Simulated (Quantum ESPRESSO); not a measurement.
**Band energies of CsPbCl₃**

```
CELL_PARAMETERS angstrom
      3.96292     2.28799     3.26076
     -3.96292     2.28799     3.26076
      0.00000    -4.57598     3.26076
ATOMIC_POSITIONS crystal
  Cl 0.50000 0.01845 0.98155
  Cl 0.98155 0.50000 0.01845
  Cl 0.01845 0.98155 0.50000
  Cs 0.50000 0.50000 0.50000
  Pb 0.00000 0.00000 0.00000
```

PBE (stringent potentials; Quantum ESPRESSO, PseudoDojo norm-conserving, 88 Ry, without SOC); path ΓLB1,BZΓX,QFP1Z,LP; energies in eV from the valence-band maximum.

```csv
k (1/Å),point,band 22,band 23,band 24,band 25,band 26,band 27,band 28,band 29
0.00,Γ,-2.53,-2.50,-2.42,-2.42,-2.40,3.46,4.40,4.40
0.56,L,-2.64,-2.54,-2.52,-2.50,-1.61,3.08,4.79,5.22
0.95,,-2.79,-2.39,-2.35,-2.24,-1.20,2.57,3.79,3.89
1.34,B1,-2.66,-2.14,-2.09,-2.09,0.00,2.05,2.06,2.06
1.34,B,-2.66,-2.14,-2.09,-2.09,0.00,2.05,2.06,2.06
1.35,Z,-2.66,-2.14,-2.09,-2.09,0.00,2.05,2.05,2.06
1.74,,-2.84,-2.32,-2.29,-2.26,-1.52,3.10,3.62,3.69
2.12,,-2.56,-2.54,-2.43,-2.40,-2.36,3.73,4.56,4.61
2.32,Γ,-2.53,-2.50,-2.42,-2.42,-2.40,3.46,4.40,4.40
2.51,,-2.55,-2.52,-2.44,-2.43,-2.39,3.73,4.58,4.60
2.91,,-2.68,-2.66,-2.52,-2.19,-1.33,3.14,3.21,5.05
3.10,X,-2.71,-2.69,-2.60,-2.11,-0.79,2.61,2.62,4.95
3.10,Q,-2.71,-2.69,-2.60,-2.11,-0.79,2.61,2.62,4.95
3.11,F,-2.71,-2.69,-2.60,-2.11,-0.79,2.61,2.62,4.95
3.38,,-2.65,-2.33,-2.32,-2.11,-0.59,2.32,2.34,3.60
3.66,P1,-2.66,-2.14,-2.09,-2.09,0.00,2.05,2.05,2.06
3.66,Z,-2.66,-2.14,-2.09,-2.09,0.00,2.05,2.05,2.06
4.45,L,-2.64,-2.54,-2.52,-2.50,-1.61,3.08,4.79,5.22
4.71,,-2.68,-2.50,-2.42,-2.35,-1.44,2.82,4.43,4.74
5.23,P,-2.66,-2.14,-2.09,-2.09,0.00,2.05,2.05,2.06
```

The PBE gap is direct, 2.05 eV at B1.

Spin-orbit coupling is left out; with 6p states at a band edge it can lower the gap by many tenths of an eV, most of a small gap.

Geometry relaxed with PBEsol.

The structure is a Materials Project entry; no match was found in the copy of COD used, and its stability was not checked.
